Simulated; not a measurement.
LiTiSe2:
```cif
data_LiSe2Ti
_chemical_formula_sum 'Se2 Ti1 Li1'
_space_group_name_H-M_alt 'P 1'
_space_group_IT_number 1
_cell_length_a 3.55412
_cell_length_b 3.55412
_cell_length_c 6.33533
_cell_angle_alpha 90.000
_cell_angle_beta 90.000
_cell_angle_gamma 120.000
loop_
_space_group_symop_operation_xyz
  'x, y, z'
loop_
_atom_site_label
_atom_site_type_symbol
_atom_site_fract_x
_atom_site_fract_y
_atom_site_fract_z
_atom_site_occupancy
Se1 Se 0.66667 0.33333 0.75414 1
Ti1 Ti 0.00000 0.00000 0.00000 1
Se2 Se 0.33333 0.66667 0.24586 1
Li1 Li 0.00000 0.00000 0.50000 1
```

Relaxed with PBE+D3(BJ).

Which orbitals make up the states near the Fermi level in DFT-PBE+D3(BJ) with PAW potentials?

Within 0.5 eV of the Fermi level: Ti 3d 82 %, Se 4p 12 %. Projections are on Löwdin-orthogonalised atomic valence shells; empty p or d shells of many metals are not among them.

Tabulate the density of states.

States/eV per cell of 4 atoms, in 0.25 eV bins, energy from the Fermi level.

```csv
E (eV),total,Se 4p,Ti 3d,Ti 4s
-7.85,0.00,0.00,0.00,0.00
-7.60,0.00,0.00,0.00,0.00
-7.35,0.00,0.00,0.00,0.00
-7.10,0.00,0.00,0.00,0.00
-6.85,0.00,0.00,0.00,0.00
-6.60,0.00,0.00,0.00,0.00
-6.35,0.02,0.01,0.00,0.00
-6.10,0.79,0.58,0.09,0.09
-5.85,1.40,1.02,0.15,0.14
-5.60,1.84,1.36,0.19,0.17
-5.35,3.66,2.88,0.31,0.18
-5.10,3.55,2.85,0.33,0.10
-4.85,1.94,1.49,0.22,0.08
-4.60,1.39,1.06,0.16,0.07
-4.35,2.14,1.68,0.28,0.06
-4.10,2.84,2.26,0.40,0.04
-3.85,3.33,2.59,0.57,0.03
-3.60,2.74,2.04,0.55,0.02
-3.35,3.53,2.60,0.78,0.02
-3.10,4.40,3.20,1.06,0.02
-2.85,4.75,3.38,1.23,0.02
-2.60,2.92,2.35,0.45,0.02
-2.35,2.08,1.73,0.27,0.01
-2.10,1.74,1.45,0.22,0.01
-1.85,1.11,0.91,0.17,0.00
-1.60,0.79,0.64,0.13,0.00
-1.35,0.47,0.37,0.09,0.00
-1.10,0.33,0.26,0.06,0.00
-0.85,0.32,0.20,0.11,0.00
-0.60,0.73,0.10,0.58,0.00
-0.35,1.39,0.18,1.12,0.01
-0.10,2.05,0.25,1.69,0.01
0.15,2.70,0.28,2.29,0.01
0.40,1.71,0.27,1.36,0.01
0.65,3.32,0.54,2.61,0.01
0.90,4.45,0.50,3.81,0.01
1.15,4.81,0.37,4.28,0.05
1.40,2.78,0.25,2.44,0.05
1.65,1.05,0.18,0.73,0.00
1.90,3.69,0.82,2.38,0.02
2.15,3.29,0.90,2.02,0.01
2.40,3.07,0.90,1.82,0.03
2.65,3.22,0.89,1.93,0.05
2.90,1.46,0.36,0.90,0.02
3.15,0.21,0.05,0.13,0.00
3.40,0.00,0.00,0.00,0.00
3.65,0.14,0.01,0.00,0.05
3.90,0.39,0.02,0.01,0.11
4.15,0.59,0.03,0.03,0.13
4.40,0.84,0.05,0.04,0.16
4.65,1.32,0.08,0.06,0.23
```

Space group P-3m1. A made-up cell: these elements were put on the sites of a structure type; the Crystallography Open Database copy checked does not list it. Its standing as an ambient phase is unchecked. The cell was relaxed with PBE+D3(BJ) under the symmetry of its start; of distortions, only those at the zone centre were tested. No spin polarisation was allowed. With an odd number of electrons in the cell and no spin polarisation, the count alone makes it a metal. Scalar-relativistic: spin–orbit coupling is off unless named, which matters more the heavier the elements.

Potentials: the later of the program's two PAW sets.
